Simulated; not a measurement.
Ni:
```
CELL_PARAMETERS angstrom
      2.32098     0.00000     0.00000
     -1.16049     2.01003     0.00000
      0.00000     0.00000    26.00000
ATOMIC_POSITIONS crystal
  Ni 0.00000 0.00000 0.50000
```
The run is spin-polarised; directions of the spins, atom by atom: ↑.
Free-standing layer in the xy plane with vacuum along z and no interaction between images.

In-plane strain on the r²SCAN+D4-relaxed layer, atoms relaxed; DFT-r²SCAN+D4 with PAW potentials. Strained cells keep their symmetry and size, so buckling under compression is not allowed; words on stability below refer to the unstrained layer.

```
strain x / y (%)  ΔE (meV/atom)  tension xx (N/m)  tension yy (N/m)  work function (eV)
----------------  -------------  ----------------  ----------------  ------------------
-4 / -4                    85.0             -8.15             -8.15                5.54
-2 / -2                    19.8             -3.59             -3.59                5.48
-1 / 0                      1.8             -1.23             -0.42                5.43
0 / 0                       0.0             -0.01             -0.01                5.42
1 / 0                       1.6              1.10              0.39                5.40
2 / 2                      16.9              2.75              2.75                5.36
4 / 4                      59.4              2.92              2.92                4.67
```

Space group P6/mmm (flat triangular-type). The layer was typed in or built on a layer type; whether it exists free-standing was not checked. It is flat by the symmetry kept. Symmetry was held in the r²SCAN+D4 relaxation; its stability against distortions is not shown here. The final state is ferromagnetic, chosen from 2 collinear starts compared on coarse meshes (ties went to the first, and starts can fall back to one state), not a proven ground state. Other orbital occupations within this spin state were not tried. The +4 / +4 row breaks from the others: the work function drops sharply, the tension hardly rises and the site moment goes from 0.97 to 1.03 μB. This points to a different electronic state, so that row should not be read as the smooth strain response of the unstrained layer's state, nor as a proven transition. The pairwise dispersion correction was not fitted to metals.

Potentials: the later of the program's two PAW sets.
